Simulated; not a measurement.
A starting guess for BAs:

```xyz
2
Lattice="0.0000 2.2329 2.2329 2.2329 0.0000 2.2329 2.2329 2.2329 0.0000" Properties=species:S:1:pos:R:3 pbc="T T T"
B      0.0000     0.0000     0.0000
As     2.2329     2.2329     2.2329
```

### Question
What pressure does plane-wave PAW PBE find here?

### Answer
16.2 GPa.

### Question
Cell and atoms are relaxed under the start's symmetry. What changes?

### Answer
The volume grows by 10.4 % and the energy changes by -54 meV/atom; space group Fm-3m. Structure at the end of this first relaxation, on a coarse k-mesh:
```xyz
2
Lattice="0.0000 2.3076 2.3076 2.3076 0.0000 2.3076 2.3076 2.3076 0.0000" Properties=species:S:1:pos:R:3 pbc="T T T"
B      0.0000     0.0000     0.0000
As     2.3076     2.3076     2.3076
```

The start of the workflow was typed in or built on a structure type; neither database checked (COD, Materials Project) lists it. It is not the phase usual at ambient conditions (space group No. 216). The PBE relaxation kept the symmetry of its start; whether a distortion lowers the energy is not shown. Its formation energy is positive at this level, so this rock-salt form is unstable against separation into the elements.

Potentials: the earlier of the program's two PAW sets.
